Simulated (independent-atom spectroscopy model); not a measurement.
# Simulated characterisation of CaZn₂P₂

Density 4.005 g/cm³ (from a cell in the Crystallography Open Database); formula mass 233 g/mol; mass fractions Ca 17.2 %, Zn 56.2 %, P 26.6 %.

**Core-loss edges.** Simulated for a thin specimen: atoms × partial cross section (first Born approximation, Dirac-Hartree-Slater continuum), single scattering, no white lines or giant resonances. The tabulated P 2p energy lies about 5 eV above that of elemental phosphorus, near the values of phosphates. Listed are K, p, d and f edges from 35 to 3200 eV; where a pair is split by more than 0.35 of the window only the lower edge is given, and overlap of windows is ignored.

Conditions: 300 keV beam, collection semi-angle 10 mrad, window 100 eV.

| edge (eV) | assignment | relative intensity | cross section (b) |
| --- | --- | --- | --- |
| 89 | Zn M2,3 | 29.8 | 15700 |
| 135 | P L2,3 | 100.0 | 52800 |
| 346 | Ca L2,3 | 9.9 | 10500 |
| 1022 | Zn L2,3 | 1.8 | 961 |
| 2146 | P K | 0.078 | 40.9 |

**X-ray fluorescence.** Calculated with the Sherman equation for a thick sample under monochromatic light: primary fluorescence only, ideal detector. Only a fixed set of main lines is modelled (Kα, Kβ; from Sc Lℓ, Lη, Lα, Lβ1-4,6,15, Lγ1-3; from Gd Mα and Mβ, which are rough), and Siegbahn partners within 80 eV are merged at their weighted mean. Lines under 1 keV or 0.3 % are left out.

Conditions: 20.216 keV photons, incidence 90°, take-off 30° from the surface.

```
energy (keV)  assignment  relative intensity  depth (μm)
       3.690    Ca Kα1,2                0.62         2.6
       8.631    Zn Kα1,2               100.0          16
       9.572    Zn Kβ1,3                17.4          20
```

The depth is the 1/e sampling depth of each line in this geometry.

**Photon attenuation.** Calculated by the mixture rule from the Elam, Ravel and Sieber tables (narrow beam).

| hν (keV) | μ/ρ (cm²/g) | half-value layer (mm) | photo (%) | coherent (%) | incoherent (%) |
| --- | --- | --- | --- | --- | --- |
| 5 | 298.9 | 0.00579 | 99.2 | 0.8 | 0.0 |
| 8.048 | 81.75 | 0.0212 | 98.0 | 1.9 | 0.1 |
| 8.23 | 76.84 | 0.0225 | 98.0 | 1.9 | 0.1 |
| 40 | 3.555 | 0.487 | 91.3 | 4.8 | 3.9 |
| 59.54 | 1.219 | 1.42 | 81.4 | 7.2 | 11.4 |
| 140.5 | 0.2157 | 8.03 | 33.7 | 8.8 | 57.5 |
| 200 | 0.1478 | 11.7 | 16.8 | 6.6 | 76.6 |
| 307 | 0.1099 | 15.7 | 6.4 | 3.9 | 89.8 |
| 511 | 0.08447 | 20.5 | 2.0 | 1.9 | 96.1 |
| 528 | 0.08314 | 20.8 | 1.9 | 1.8 | 96.3 |

**Photoelectron survey.** Simulated without chemical shifts from Dirac-Slater cross sections, dipole angular factors and TPP-2M paths; analyser transmission is flat. The TPP-2M gap parameter is set to 0, which shortens the paths if the solid is an insulator. The tabulated P 2p energy lies about 5 eV above that of elemental phosphorus, near the values of phosphates. Listed are full shells bound by more than 14 eV, with kinetic energy above 150 eV and area above 1 % of the strongest (a doublet is listed only if both partners pass the cuts on binding and kinetic energy, and then whole if its stronger partner passes 1 %); Auger lines and the 2s levels of N, O and F are left out, and shallow levels are bands in real solids.

Conditions: photon energy 1486.7 eV, 90° between source and analyser.

```
binding energy (eV)  assignment  relative intensity
               16.2        P 3s                 1.5
               25.4       Ca 3p                 3.1
               44.3       Ca 3s                 2.4
               88.6    Zn 3p3/2                23.0
               91.4    Zn 3p1/2                11.9
              135.3     P 2p3/2                 8.7
              136.2     P 2p1/2                 4.4
              139.8       Zn 3s                13.5
              189.3        P 2s                14.9
              346.2    Ca 2p3/2                16.7
              349.7    Ca 2p1/2                 8.5
              438.4       Ca 2s                14.0
             1021.8    Zn 2p3/2               100.0
             1044.9    Zn 2p1/2                49.6
             1196.2       Zn 2s                25.4
```
